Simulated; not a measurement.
SrO (anti-NiAs type, with O on the Ni sites and Sr on the As sites, P6_3/mmc) under volume change, plane-wave PAW r²SCAN, shape and atoms relaxed at each volume.

```csv
V (Å³/atom),E − E(relaxed) (meV/atom),P (GPa),gap on the k-mesh (eV)
15.391,(withheld),(withheld),(withheld)
15.899,19.0,6.33,3.61
16.406,4.5,2.91,3.59
16.913,0.0,0.00,3.57
17.421,4.1,-2.49,3.50
17.928,15.4,-4.61,3.33
18.436,(withheld),(withheld),(withheld)
```

### Question
Fill in the missing entries.

### Answer

- 18.436, E − E(relaxed) (meV/atom): 33.0
- 18.436, P (GPa): -6.43
- 18.436, gap on the k-mesh (eV): 3.16
- 15.391, E − E(relaxed) (meV/atom): 45.2
- 15.391, P (GPa): 10.35
- 15.391, gap on the k-mesh (eV): 3.63

### Question
What does a third-order Birch–Murnaghan fit give for V₀, B₀ and B′?

### Answer
V₀ = 16.91 Å³/atom, B₀ = 89.6 GPa, B′ = 4.3.

### Question
How does the gap respond to volume over the whole range?

### Answer
On average dE_g/d ln V ≈ -2.6 eV (for the gap sampled on this mesh), but the response is far from linear: the gap rises only slightly under compression and falls much more steeply on expansion, by about the same amount in each of the last two steps, so this average is not the slope at equilibrium.

The first step of the workflow began from a Materials Project structure, measured or hypothetical; the Crystallography Open Database copy checked does not list it. It is not the phase usual at ambient conditions (space group No. 225). The r²SCAN relaxation kept the symmetry of its start; its stability against distortions is not shown here. Scalar-relativistic: spin–orbit coupling is off unless named, which matters more the heavier the elements.

Potentials: the later of the program's two PAW sets.
